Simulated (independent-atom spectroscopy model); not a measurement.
# Mg₂Ta₂Mn₂O₉: X-ray fluorescence

Material: Mg₂Ta₂Mn₂O₉, density 6.279 g/cm³ (from a DFT-relaxed cell). Calculated with the Sherman equation for a thick sample under monochromatic light: primary fluorescence only, ideal detector. Only a fixed set of main lines is modelled (Kα, Kβ; from Sc Lℓ, Lη, Lα, Lβ1-4,6,15, Lγ1-3; from Gd Mα and Mβ, which are rough), and Siegbahn partners within 80 eV are merged at their weighted mean. Lines under 1 keV or 0.3 % are left out.

Conditions: 40 keV photons, incidence 30°, take-off 60° from the surface.

```tsv
energy (keV)	assignment	relative intensity	depth (μm)
1.709	Ta Mα1,2	2.0	0.95
1.766	Ta Mβ	0.52	0.73
5.895	Mn Kα1,2	19.4	6.0
6.490	Mn Kβ1,3	3.3	7.6
7.173	Ta Lℓ	3.4	7.1
8.140	Ta Lα1,2	100.0	9.5
8.428	Ta Lη	1.9	10
9.213	Ta Lβ4	25.5	13
9.316	Ta Lβ6	1.5	13
9.343	Ta Lβ1	91.5	13
9.488	Ta Lβ3	34.7	14
9.651	Ta Lβ2,15	26.2	14
10.895	Ta Lγ1	12.9	10
11.251	Ta Lγ2,3	9.8	8.6
```

The depth is the 1/e sampling depth of each line in this geometry.

No peak is listed for Mg, O: its lines are not excited, lie outside the range or fall under the cut.
